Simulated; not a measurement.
Consider the following.

LiTl:
```cif
data_LiTl
_chemical_formula_sum 'Li1 Tl1'
_space_group_name_H-M_alt 'P 1'
_space_group_IT_number 1
_cell_length_a 3.45309
_cell_length_b 3.45309
_cell_length_c 3.45309
_cell_angle_alpha 90.000
_cell_angle_beta 90.000
_cell_angle_gamma 90.000
loop_
_space_group_symop_operation_xyz
  'x, y, z'
loop_
_atom_site_label
_atom_site_type_symbol
_atom_site_fract_x
_atom_site_fract_y
_atom_site_fract_z
_atom_site_occupancy
Li1 Li 0.00000 0.00000 0.00000 1
Tl1 Tl 0.50000 0.50000 0.50000 1
```

This is the r²SCAN-relaxed structure.

Question: All from r²SCAN (plane waves, PAW), unless another level is named. Estimate the formation energy from the elements (no fitted shifts).

Answer: -0.24 eV/atom.

Question: And the density of states at the Fermi level?

Answer: 0.33 states/eV per atom (mean over ±0.08 eV).

Space group Pm-3m (CsCl type). The first step of the workflow began from a Materials Project structure, measured or hypothetical; the Crystallography Open Database files this formula in space group No. 221, but the cells were not matched. Whether it is the stable phase at ambient conditions was not checked. The r²SCAN relaxation kept the symmetry of its start; its stability against distortions is not shown here. The references are the lowest solids computed at this level, not always the standard phases. Spin–orbit coupling is left out wherever it is not named.

Potentials: the later of the program's two PAW sets.
